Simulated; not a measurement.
**Calculated field gradients at the nuclei for InSe at a changed volume**

The cell is an entry of the Crystallography Open Database (COD), relaxed with PBE at fixed cell and then changed (volume scaled by 0.94, ions relaxed).

Space group P6_3/mmc (No. 194); a = 3.9673, c = 16.5844 Å, γ = 120.00°.

| site | Wyckoff | site symmetry | x | y | z |
| --- | --- | --- | --- | --- | --- |
| In | 4f | 3m. | 0.3333 | 0.6667 | 0.1664 |
| Se | 4f | 3m. | 0.3333 | 0.6667 | 0.5872 |

One atom of each set is listed.

The numbers come from a DFT calculation (PBE, plane waves and PAW, scalar-relativistic, 420 eV cutoff, Γ-centred 13×13×3 k-points, Fermi–Dirac smearing 0.05 eV).

C_Q = eQV_zz/h, which is 24.18 MHz for Q = 1 b and V_zz = 10²¹ V/m²; η = (V_xx − V_yy)/V_zz. ν_Q = 3|C_Q|/[2I(2I − 1)].

¹¹³In: I = 9/2, Q = 761.0 mb. Q values from Pyykkö, Mol. Phys. 116, 1328 (2018).

```tsv
site	atoms	first shell	C_Q (MHz)	η	ν_Q (MHz)
In	4	3 Se at 2.64 Å; also 1 In at 2.77 Å	-210	0.00	8.73
```

An axis of threefold or higher order runs through In, so V_zz lies along it and η is zero.

Se has no stable isotope with a ground-state quadrupole moment in the table, so these sites are left out.

Without spin–orbit coupling (the program notes it for In) the gradients can shift by some per cent, and by up to a factor of two, as the program warns.

The relaxation (4 steps) took 81 s of wall time (81 s of CPU time) and 0.89 GiB at its peak, on 1 thread of Intel Xeon 6975P-C (Granite Rapids) (x86_64; 16 cores open to the job, memory cap 3.0 GiB, no GPU), a shared host with a load of 0.5 a core.
